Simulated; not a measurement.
The cell below belongs to a search over invented structures; it isn't taken from experiment.

Input and command of a plane-wave DFT calculation:

```yaml
crystal:
  lattice:
    - [4.54428712, 0.0, 0.0]
    - [0.0, 4.54428712, 0.0]
    - [0.0, 0.0, 10.25394353]
  atoms:
    - { symbol: Sn, position: [0.0, 0.0, 0.0] }
    - { symbol: Sn, position: [0.5, 0.5, 0.0] }
    - { symbol: Sn, position: [0.0, 0.5, 0.311349] }
    - { symbol: Sn, position: [0.5, 0.0, 0.688651] }
    - { symbol: Se, position: [0.0, 0.0, 0.5] }
    - { symbol: Se, position: [0.5, 0.5, 0.5] }
    - { symbol: S, position: [0.0, 0.5, 0.74990302] }
    - { symbol: S, position: [0.5, 0.0, 0.25009698] }
basis:
  ecutwfc: 420
kpoints:
  mp_grid: { grid: [3, 3, 2] }
hamiltonian:
  xc: pbe
scf:
  occupations: { method: gaussian, width: 0.15 }
  lower_state_search: "off"
output:
  forces: true
  stress: true
  eigenvalues: true
relax:
  adjacent_minimum: "off"
  f_tol: 0.08
  max_steps: 16
  cell: { stress_tol: 0.8 }
```

```bash
dft run input.yaml --threads 1 --pin off --max-ram 2560MiB --backend cpu --events-out ev --progress --plain --runs-dir out
```

Processor: Intel(R) Xeon(R) Platinum 8375C CPU @ 2.90GHz (Ice Lake), 1 thread, on a host shared with other jobs.

**Question.** How long does it run, and how much memory does it take?

**Answer.** About 83 s, peak memory 0.56 GiB. 
